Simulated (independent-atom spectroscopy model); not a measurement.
**X-ray reflectivity of TiSi₂ / Si**

Calculated: specular X-ray reflectivity by Parratt recursion with Névot-Croce roughness and Henke factors; no beam divergence or background; θ is the grazing angle of incidence, not 2θ. Photon energy 8047.8 eV; layers from the top.

```
layer  density (g/cm³)  thickness (nm)  roughness of its top (nm)
TiSi₂             3.54            5.03                       0.19
   Si             2.33       substrate                       0.86
```

```
θ (°)  log₁₀ R
  0.1    -0.02
 0.15    -0.03
  0.2    -0.06
 0.25    -0.61
  0.3    -0.99
 0.35    -1.26
  0.4    -1.49
 0.45    -1.71
  0.5    -1.92
 0.55    -2.12
  0.6    -2.33
 0.65    -2.54
  0.7    -2.75
 0.75    -2.96
  0.8    -3.16
 0.85    -3.33
  0.9    -3.46
 0.95    -3.55
    1    -3.61
 1.05    -3.65
  1.1    -3.68
 1.15    -3.72
  1.2    -3.77
 1.25    -3.83
  1.3    -3.89
 1.35    -3.97
  1.4    -4.04
 1.45    -4.13
  1.5    -4.21
 1.55    -4.30
  1.6    -4.37
 1.65    -4.45
  1.7    -4.51
 1.75    -4.57
  1.8    -4.62
 1.85    -4.67
  1.9    -4.71
 1.95    -4.76
    2    -4.80
 2.05    -4.85
  2.1    -4.89
 2.15    -4.94
  2.2    -4.99
 2.25    -5.03
  2.3    -5.08
 2.35    -5.13
  2.4    -5.18
 2.45    -5.22
  2.5    -5.27
 2.55    -5.31
  2.6    -5.35
 2.65    -5.39
  2.7    -5.43
 2.75    -5.47
  2.8    -5.51
 2.85    -5.55
  2.9    -5.59
 2.95    -5.63
    3    -5.67
 3.05    -5.71
```

The reflectivity stays below one half from 0.25° on. Away from its ends the grid shows no minima deeper than 0.02 in log₁₀ R, and log₁₀ R is -5.7 at 3.05°.
